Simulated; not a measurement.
PbS (rock salt)

```xyz
2
Lattice="0.0000 3.0046 3.0046 3.0046 0.0000 3.0046 3.0046 3.0046 0.0000" Properties=species:S:1:pos:R:3 pbc="T T T"
Pb     0.0000     0.0000     0.0000
S      3.0046     3.0046     3.0046
```

Grid over V/V₀ and (c/a)/(c/a)₀, subscript 0 meaning the relaxed cell; the conventional c axis lies along z; no internal relaxation.

Method: PBE (plane waves to 420 eV, PAW, scalar-relativistic). k mesh 10×10×10 (Γ-centred), Fermi-Dirac smearing 0.05 eV. Compression counts positive. PbS was relaxed with its symmetry unable to fall. Spin-orbit coupling is left out, though Pb is heavy. The relaxation of PbS began in P3_121 and ended in this group.

At one point of the scan the stress tensor (GPa) is:

```
  -1.32     0.00     0.00
   0.00    -1.32     0.00
   0.00     0.00    -1.32
```

Q: Which point is it?
A. V/V₀ = 1.027, (c/a)/(c/a)₀ = 0.973
B. V/V₀ = 1.040, (c/a)/(c/a)₀ = 0.973
C. V/V₀ = 1.040, (c/a)/(c/a)₀ = 1.027
D. V/V₀ = 1.027, (c/a)/(c/a)₀ = 1.000

A: D, V/V₀ = 1.027, (c/a)/(c/a)₀ = 1.000

(Under strain, the slope of the energy per volume gives the stress and its curvature an elastic modulus.)
